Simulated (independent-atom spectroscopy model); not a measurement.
X-ray reflectivity of GaP / GaN

Calculated: specular X-ray reflectivity by Parratt recursion with Névot-Croce roughness and Henke factors; no beam divergence or background; θ is the grazing angle of incidence, not 2θ. Photon energy 8047.8 eV; layers from the top.

```csv
layer,density (g/cm³),thickness (nm),roughness of its top (nm)
GaP,3.65,2.58,0.81
GaN,6.15,substrate,0.57
```

```
θ (°)  log₁₀ R
  0.1    -0.01
 0.15    -0.01
  0.2    -0.02
 0.25    -0.03
  0.3    -0.04
 0.35    -0.55
  0.4    -1.22
 0.45    -1.66
  0.5    -2.03
 0.55    -2.37
  0.6    -2.71
 0.65    -3.05
  0.7    -3.42
 0.75    -3.84
  0.8    -4.35
 0.85    -5.10
  0.9    -5.97
 0.95    -5.21
    1    -4.84
 1.05    -4.65
  1.1    -4.56
 1.15    -4.51
  1.2    -4.50
 1.25    -4.51
  1.3    -4.55
 1.35    -4.59
  1.4    -4.65
 1.45    -4.72
  1.5    -4.80
 1.55    -4.89
  1.6    -4.99
 1.65    -5.09
  1.7    -5.21
 1.75    -5.32
  1.8    -5.45
 1.85    -5.58
  1.9    -5.72
 1.95    -5.86
    2    -6.01
 2.05    -6.16
  2.1    -6.31
 2.15    -6.46
  2.2    -6.62
 2.25    -6.77
  2.3    -6.92
 2.35    -7.05
  2.4    -7.18
 2.45    -7.30
  2.5    -7.41
 2.55    -7.51
  2.6    -7.60
 2.65    -7.69
  2.7    -7.78
 2.75    -7.87
  2.8    -7.96
 2.85    -8.05
  2.9    -8.14
 2.95    -8.24
    3    -8.34
 3.05    -8.45
```

The reflectivity stays below one half from 0.35° on. Away from its ends the grid shows 1 minimum deeper than 0.02 in log₁₀ R, and log₁₀ R is -8.4 at 3.05°.
